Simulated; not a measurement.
Relaxed hypothetical CrGe (rock salt):

```xyz
2
Lattice="0.0000 2.4667 2.4667 2.4667 0.0000 2.4667 2.4667 2.4667 0.0000" Properties=species:S:1:pos:R:3 pbc="T T T"
Ge     0.0000     0.0000     0.0000
Cr     2.4667     2.4667     2.4667
```

All values below come from PBEsol (plane waves to 420 eV, PAW, scalar-relativistic). k mesh 13×13×13 (Γ-centred), Fermi-Dirac smearing 0.05 eV. With partly filled bands, energies and forces of such displacements shift with the k mesh and the smearing. CrGe was placed on the rocksalt prototype; in this space group it isn't among the measured cells at hand, so it is a hypothetical phase, unless it forms under other conditions. CrGe was relaxed with its symmetry unable to fall. Relaxed CrGe ends ferromagnetic. Other magnetic orders were not checked, so this need not be the ground state.

One atom of the cell was then moved (with its periodic images), all else fixed, and the forces (eV/Å) came out as:

```tsv
atom	Fx	Fy	Fz
Ge1	0.474	0.474	0.474
Cr2	-0.474	-0.474	-0.474
```

With two atoms only their relative shift counts; take Ge1 as fixed.

By roughly which vector (Å) was Cr2 moved?

By (0.06, 0.06, 0.06), 0.10 Å in all.

(A displaced cell: forces are minus the slopes of the energy, force constants its curvatures, and phonons follow from these.)
